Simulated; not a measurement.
Cs2AgBiBr6 in space group Fm-3m (No. 225; Cs on 8c, Ag on 4b, Bi on 4a, Br on 24e) under volume change, r²SCAN in a plane-wave PAW code, atoms relaxed at each volume in a fixed cubic cell.

```json
[
 {"V (Å³/atom)": "33.214", "E − E(relaxed) (meV/atom)": "28.0", "P (GPa)": "3.03", "gap on the k-mesh (eV)": "1.49"},
 {"V (Å³/atom)": "34.309", "E − E(relaxed) (meV/atom)": "11.6", "P (GPa)": "1.82", "gap on the k-mesh (eV)": "1.55"},
 {"V (Å³/atom)": "35.404", "E − E(relaxed) (meV/atom)": "2.7", "P (GPa)": "0.82", "gap on the k-mesh (eV)": "1.61"},
 {"V (Å³/atom)": "36.499", "E − E(relaxed) (meV/atom)": "0.0", "P (GPa)": "0.00", "gap on the k-mesh (eV)": "1.67"},
 {"V (Å³/atom)": "37.594", "E − E(relaxed) (meV/atom)": "2.4", "P (GPa)": "-0.66", "gap on the k-mesh (eV)": "1.73"},
 {"V (Å³/atom)": "38.689", "E − E(relaxed) (meV/atom)": "8.9", "P (GPa)": "-1.22", "gap on the k-mesh (eV)": "1.78"},
 {"V (Å³/atom)": "39.784", "E − E(relaxed) (meV/atom)": "18.7", "P (GPa)": "-1.65", "gap on the k-mesh (eV)": "1.83"}
]
```

Task: What does a third-order Birch–Murnaghan fit give for V₀, B₀ and B′?

Result: V₀ = 36.50 Å³/atom, B₀ = 24.5 GPa, B′ = 5.7.

Task: How does the gap respond to pressure near equilibrium?

Result: dE_g/d ln V ≈ 1.9 eV, so dE_g/dP = −(dE_g/d ln V)/B₀ ≈ -78 meV/GPa (for the gap sampled on this mesh).

Symmetry was held in the r²SCAN relaxation. The run is not spin-polarised. Spin–orbit coupling is left out wherever it is not named.

Potentials: the later of the program's two PAW sets.
